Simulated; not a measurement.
FSi:
```
FSi
1.0
    3.92124     0.00000     0.00000
   -1.96062     3.39590     0.00000
    0.00000     0.00000    34.00000
Si F
2 2
Direct
  0.33333   0.66667   0.48954
  0.66667   0.33333   0.51046
  0.33333   0.66667   0.44222
  0.66667   0.33333   0.55778
```
The layer is periodic in x and y and isolated along z.

Relaxed with r²SCAN+D4.

All from r²SCAN+D4 in a plane-wave PAW code, unless another level is named. Give the hole effective mass, in the valley at Γ.

band 1: 0.62 mₑ; band 2: 0.11 mₑ.

And the ionisation potential (Kohn–Sham)?

6.50 eV.

And the HSE06 gap on the r²SCAN+D4 cell?

1.48 eV.

Space group P-3m1 (capped honeycomb (chair)-type). The layer was typed in or built on a layer type; whether it exists free-standing was not checked. Symmetry was held in the r²SCAN+D4 relaxation; its stability against distortions is not shown here.

Potentials: the later of the program's two PAW sets.
